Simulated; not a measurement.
**Nb2Te5 and its competing phases**

Theory: DFT PBE, scalar-relativistic, plane waves, PAW. No spin polarisation.

The zero of energy is the elements' standard structures at the same level; no fitted shifts are applied.

Temperature and zero-point effects are left out. No dispersion correction is applied, so the spacing and binding between layers, chains or molecules are poorly described (NbTe2 C2/m). These runs have no spin–orbit coupling, which can matter for Te. The reference form of Te is held partly by dispersion forces, which this level lacks.

The competitors are the elements and 7 reference phases of this chemical system (from databases or known types: Nb2Te3, Nb3Te, Nb3Te4, Nb5Te4, NbTe, NbTe2, NbTe4), relaxed at the same level; other known phases may be missing.

The candidate was reached from: Rb2Te5 type (C2/m), changed on relaxing.

```yaml
crystal:
  lattice:
    - [-1.84118, 4.45377, 5.61123]
    - [1.84118, -4.45377, 5.61123]
    - [1.84118, 4.45377, -5.61123]
  atoms:
    - { symbol: Nb, position: [0.21291, 0.71291, 0.50000] }
    - { symbol: Nb, position: [0.78709, 0.28709, 0.50000] }
    - { symbol: Te, position: [0.00000, 0.00000, 0.00000] }
    - { symbol: Te, position: [0.82383, 0.64808, 0.17575] }
    - { symbol: Te, position: [0.52767, 0.35192, 0.17575] }
    - { symbol: Te, position: [0.17617, 0.35192, 0.82425] }
    - { symbol: Te, position: [0.47233, 0.64808, 0.82425] }
```

The lowest competing mixture at this composition:

```tsv
phase	space group	source	share of atoms	ΔE_f (eV/atom)
NbTe2	C2/m (No. 12)	COD	0.6429	-0.462
NbTe4	P4/mcc (No. 124)	COD	0.3571	-0.321
```

Task: What are the hull's energy here, the candidate's formation energy and its margin?

Result: The hull lies at -0.412 eV/atom, the weighted sum of the last column. The candidate has -0.249 eV/atom, which is 163 meV/atom above it. The candidate matches no cell in the subsets of the Crystallography Open Database and the Materials Project at hand. It is metastable at best. Phonons aren't part of this comparison.
